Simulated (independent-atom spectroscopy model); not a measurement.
Calculated: angle-resolved photoelectron peak ratio of a uniform film on a substrate, with effective attenuation lengths from TPP-2M inelastic mean free paths (nominal band gaps) corrected for elastic scattering by the single-scattering albedo, Dirac-Hartree-Slater cross sections, magic-angle geometry in the dipole approximation. Angles are from the surface normal. Film PbS (7.23 g/cm³) on GaAs (5.32 g/cm³), photon energy 9251.7 eV, peaks Pb 3p3/2 (film) and As 2s (substrate).

Attenuation lengths: 8.29 nm for the film peak in the film, 10.1 nm for the substrate peak in the film and 11.0 nm in the substrate.

**Question.** The model is R = R∞·[1 − exp(−d/(L_f cos θ))]/exp(−d/(L_s cos θ)), with L_f and L_s the lengths of the film and substrate peaks in the film, and R∞ = 2.882 the ratio of the two bulk signals. How thick is the film?

```tsv
emission angle (°)	film/substrate ratio
0	1.13
10	1.15
20	1.22
30	1.33
40	1.54
45	1.69
50	1.89
55	2.17
```

**Answer.** d = 2.9 nm. At normal emission 1 − exp(−d/L_f) = 0.295 and exp(−d/L_s) = 0.751, which gives R ≈ 1.13.
